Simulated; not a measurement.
# WC-type RaTe

Level of theory: DFT, PBEsol, scalar-relativistic, no spin polarisation; plane waves to 600 eV with PAW datasets, 6×6×6 k-mesh, Gaussian smearing of 0.05 eV. The datasets are the program's generated set soft_2.

```xyz
2
Lattice="4.8447 0.0000 0.0000 -2.4223 4.1956 0.0000 0.0000 0.0000 4.4531" Properties=species:S:1:pos:R:3 pbc="T T T"
Ra    0.0000    0.0000    0.0000
Te    2.4223    1.3985    2.2265
```

This is a trial structure: the heavier alkaline earths' oxides and chalcogenides take the rock-salt structure.

Cell and atoms are those of this level's equilibrium.

Elastic constants come from the stress of slightly strained cells with relaxed atoms, in GPa, Voigt order xx, yy, zz, yz, xz, xy in the Cartesian frame of the vectors above.

```
39.2 23.2 16.0  0.0  0.0  0.0
23.2 39.2 16.0  0.0  0.0  0.0
16.0 16.0 70.4  0.0  0.0  0.0
 0.0  0.0  0.0 15.1  0.0  0.0
 0.0  0.0  0.0  0.0 15.1  0.0
 0.0  0.0  0.0  0.0  0.0  8.0
```

Q: Work out the Voigt, Reuss and Hill moduli.

A: Voigt: K = (C11 + C22 + C33 + 2(C12 + C13 + C23))/9 = 29 GPa, G = (C11 + C22 + C33 − C12 − C13 − C23 + 3(C44 + C55 + C66))/15 = 13.9 GPa. Reuss, from the compliances S = C⁻¹: K = 28 GPa, G = 11.7 GPa. Hill means: K = 28 GPa, G = 12.8 GPa.

Q: And Young's modulus, Poisson's ratio, Pugh's ratio and the anisotropy?

A: E = 9KG/(3K + G) = 33 GPa, ν = (3K − 2G)/(6K + 2G) = 0.30, K/G = 2.21 (over the 1.75 that Pugh's rule, made for metals, takes as the line between brittle and ductile), universal anisotropy index 5G_V/G_R + K_V/K_R − 6 = 0.96. The eigenvalues of C are 8.0, 15.1, 15.1, 16.0, 43, 89 GPa, all positive.

Q: What sound velocities and Debye temperature follow for a polycrystal?

A: With a density of 6.487 g/cm³ (mean mass 176.8 u, 45.26 Å³/atom), K = 28.35 and G = 12.79 GPa from the unrounded constants, v_l = √((K + 4G/3)/ρ) = 2650 m/s and v_t = √(G/ρ) = 1400 m/s. The mean [(1/v_l³ + 2/v_t³)/3]^(−1/3) is 1570 m/s, and θ_D = (ħ/k_B)(6π²/V)^(1/3) v_m ≈ 131 K, with V the volume an atom. This is the low-temperature, elastic estimate.

The equation of state, an independent route, gives B0 = 28 GPa; its match is the Reuss value, 28 GPa, which holds for uniform pressure.

It ran for 59 s on 4 threads of Arm Neoverse V1, with other jobs on the host, peak memory 0.7 GiB.

No spin–orbit coupling, a notable omission for heavy elements.
